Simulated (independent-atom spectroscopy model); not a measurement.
## CsCu₂I₃: ion backscattering

Material: CsCu₂I₃, density 5.075 g/cm³ (from a cell in the Crystallography Open Database). Simulated ion backscattering from a thin film (Rutherford cross sections with L'Ecuyer screening, mean atomic weights, no energy loss or resonances); ideal resolution, and atoms about as light as the ion give no peak.

Conditions: 1 MeV ⁴He ions, scattering angle 170°.

```
energy (keV)  assignment  relative intensity  kinematic factor  cross section (b/sr)
         779          Cu                20.1            0.7785                  4.35
         882           I               100.0            0.8823                  14.5
         887          Cs                35.9            0.8873                  15.6
```

Q: How do the shares of the listed intensity compare with the atomic fractions?

A: I: 64.1 % of the intensity, 50.0 % of the atoms; Cs: 23.0 % of the intensity, 16.7 % of the atoms; Cu: 12.9 % of the intensity, 33.3 % of the atoms. The Rutherford cross section grows roughly as Z².
